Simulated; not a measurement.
## Stress against strain in SnTe

```xyz
2
Lattice="0.0000 3.1565 3.1565 3.1565 0.0000 3.1565 3.1565 3.1565 0.0000" Properties=species:S:1:pos:R:3 pbc="T T T"
Sn    0.0000    0.0000    0.0000
Te    3.1565    3.1565    3.1565
```

Atom numbers follow the list: Sn1, Te2.

The cell is COD entry 9008726, as deposited and not checked against the literature; nothing was relaxed.

Spin–orbit coupling is left out, though it moves levels of the heavy atoms by tenths of an eV or more.

These are results of DFT, LDA, all-electron LAPW, scalar-relativistic, not measurements.

The runs use a Γ-centred 11×11×11 k mesh, Fermi–Dirac smearing of 0.08 eV, basis error target 0.25 meV/atom, no spin polarisation.

The strain is applied along the Cartesian axes of the cell as listed (γ is the engineering shear, twice εxy = εyz = εzx). Fractional coordinates are held (clamped ions).

σ is the change of stress from the unstrained cell, whose pressure is -1.71 GPa (positive in compression); in σ tension is positive, so slopes are stress–strain coefficients at that pressure.

Only quantities that a quadratic follows smoothly over the whole series are listed; rougher ones are left out.

```
      γ  σxy (GPa)
-0.0300      -0.49
-0.0100      -0.17
 0.0000       0.00
 0.0100       0.17
 0.0200       0.35
 0.0300       0.51
```

(1) Fit the series and read off the stiffness at zero strain.

(2) One run, at γ = -0.0200, is withheld. Predict its row.

Answers

(1) Least-squares fits y = p0 + p1 x + p2 x² to the rows give σxy (GPa): p1 = 16.8, p2 = 12. So C44 (clamped ions) = 17 GPa.

(2) The fits give -0.33; the run gave -0.34.

Time and hardware: 7 timed runs behind this (inputs of 2 atoms) needed 34 to 46 s of wall time each (median 38 s), on one thread of Arm Neoverse V2 or Intel Xeon Platinum 8488C (Sapphire Rapids). Launch command: `dft run input.yaml --threads 1 --pin off --max-ram 3072MiB --backend cpu --events-out ev --progress --plain --runs-dir out`. The hosts were shared, and the program was a development build.
